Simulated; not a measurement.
A starting guess for C:

```yaml
crystal:
  lattice:
    - [4.79201, 0.00000, 0.00000]
    - [0.00000, 4.79201, 0.00000]
    - [0.00000, 0.00000, 4.79201]
  atoms:
    - { symbol: C, position: [0.00000, 0.00000, 0.00000] }
    - { symbol: C, position: [0.50000, 0.50000, 0.50000] }
    - { symbol: C, position: [0.17711, 0.17711, 0.17711] }
    - { symbol: C, position: [0.32289, 0.32289, 0.32289] }
    - { symbol: C, position: [0.17711, 0.82289, 0.82289] }
    - { symbol: C, position: [0.32289, 0.67711, 0.67711] }
    - { symbol: C, position: [0.82289, 0.17711, 0.82289] }
    - { symbol: C, position: [0.67711, 0.32289, 0.67711] }
    - { symbol: C, position: [0.82289, 0.82289, 0.17711] }
    - { symbol: C, position: [0.67711, 0.67711, 0.32289] }
```

### Question
What pressure and largest force component does PBE (plane waves, PAW) find here?

### Answer
4.0 GPa and 0.45 eV/Å.

### Question
Cell and atoms are relaxed under the start's symmetry. What changes?

### Answer
The volume grows by 2.8 % and the energy changes by -6 meV/atom; space group Pn-3m. Structure at the end of this first relaxation, on a coarse k-mesh:
```yaml
crystal:
  lattice:
    - [4.83626, 0.00000, 0.00000]
    - [0.00000, 4.83626, 0.00000]
    - [0.00000, 0.00000, 4.83626]
  atoms:
    - { symbol: C, position: [0.00000, 0.00000, 0.00000] }
    - { symbol: C, position: [0.50000, 0.50000, 0.50000] }
    - { symbol: C, position: [0.17783, 0.17783, 0.17783] }
    - { symbol: C, position: [0.32217, 0.32217, 0.32217] }
    - { symbol: C, position: [0.17783, 0.82217, 0.82217] }
    - { symbol: C, position: [0.32217, 0.67783, 0.67783] }
    - { symbol: C, position: [0.82217, 0.17783, 0.82217] }
    - { symbol: C, position: [0.67783, 0.32217, 0.67783] }
    - { symbol: C, position: [0.82217, 0.82217, 0.17783] }
    - { symbol: C, position: [0.67783, 0.67783, 0.32217] }
```

The start of the workflow was typed in or built on a structure type; neither database checked (COD, Materials Project) lists it. It is not the phase usual at ambient conditions (space group No. 194, 227). The PBE relaxation kept the symmetry of its start; whether a distortion lowers the energy is not shown.

Potentials: the later of the program's two PAW sets.
